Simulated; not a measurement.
Is this Ge₅Mo stable against decomposition?

These are results of DFT PBE, scalar-relativistic, plane waves, PAW, not measurements. All cells share a 420 eV cutoff and Γ-centred k meshes spaced at most about 0.3 Å⁻¹ (about 0.25 or finer for metals, 2π included). Spin is collinear in cells that carry moments; the others ran without spin or lost their moments.

Energies over the elements count from the elements' standard structures at the same level, with no fitted energy shifts.

These are static total energies at zero pressure. Another magnetic order may lie lower.

The competitors are the elements and 3 reference phases of this chemical system (from databases or known types: Ge2Mo, Ge3Mo5, GeMo3), relaxed at the same level; other known phases may be missing.

The candidate was reached from: EuAg5 type (P6/mmm).

```
CELL_PARAMETERS angstrom
5.16401 0.00000 0.00000
-2.58200 4.47216 0.00000
0.00000 0.00000 5.08869
ATOMIC_POSITIONS crystal
Ge 0.33333 0.66667 0.00000
Ge 0.66667 0.33333 0.00000
Ge 0.50000 0.00000 0.50000
Ge 0.50000 0.50000 0.50000
Ge 0.00000 0.50000 0.50000
Mo 0.00000 0.00000 0.00000
```

Problem. Where does it stand against these competitors?

Solution. Not stable. Its formation energy is 0.776 eV/atom. The lowest competing mixture at this composition is this:

```tsv
phase	space group	source	share of atoms	ΔE_f (eV/atom)
Ge	-	element	0.5000	-0.0032
Ge2Mo	Pnma (No. 62)	COD	0.5000	-0.162
```

The lowest database cell of Ge (-0.0032) lies slightly below the reference, hence the non-zero entry.

The mixture lies at -0.083 eV/atom, and the candidate lies 0.86 eV/atom above it. The candidate matches no cell in the subsets of the Crystallography Open Database and the Materials Project at hand. A phase this far over the hull is unlikely to be made. It holds Ge–Ge nets (shortest 2.58 Å). It carries parallel moments up to 1.7 μB.
